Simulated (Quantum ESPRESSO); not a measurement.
## Na$_{3}$PS$_{4}$ (changed cell): field gradients at the nuclei

```yaml
crystal:
  lattice:
    - [-3.47334, 3.47334, 3.47334]
    - [3.47334, -3.47334, 3.47334]
    - [3.47334, 3.47334, -3.47334]
  atoms:
    - { symbol: Na, position: [0.00000, 0.50000, 0.50000] }
    - { symbol: Na, position: [0.50000, 0.00000, 0.50000] }
    - { symbol: Na, position: [0.50000, 0.50000, 0.00000] }
    - { symbol: P, position: [0.00000, 0.00000, 0.00000] }
    - { symbol: S, position: [0.33503, 0.00000, 0.00000] }
    - { symbol: S, position: [0.00000, 0.00000, 0.33503] }
    - { symbol: S, position: [0.00000, 0.33503, 0.00000] }
    - { symbol: S, position: [0.66497, 0.66497, 0.66497] }
```
The cell was made here from a computed Materials Project entry: S5 and its equivalents moved by 0.04 Å along (0.58, -0.58, -0.58), space group kept. The parent is Na3PS4 in I-43m; whether this form has been observed was not checked. Stability against distortions was not tested.

Computed: field gradients by PBE PAW (JTH datasets; density from pw.x of a modified build of Quantum ESPRESSO, gradients reconstructed from it by a script), 30 Ha, k-mesh 5×5×5 through Γ.

```
site                  site symmetry  Vzz (a.u.)   η_Q  ∣C_Q∣ (MHz)
--------------------  -------------  ----------  ----  -----------
Na (atoms 1, 2, 3)             -42m      -0.122  0.00  2.98 (²³Na)
P (atom 4)                     -43m           0     –            –
S (atoms 5, 6, 7, 8)             3m       1.775  0.00   28.3 (³³S)
```

Quadrupole moments taken as inputs (sizes, barn, from the tables of PySCF and pymatgen): ²³Na 0.104, ³³S 0.0678.

Convention: |Vzz| is the largest principal value, η_Q = (Vxx − Vyy)/Vzz, |C_Q| = |eQVzz/h|. Cores are frozen. Against all-electron runs on small test molecules, this scheme's |Vzz| missed by −3 % on S. Na had no test against all-electron runs.
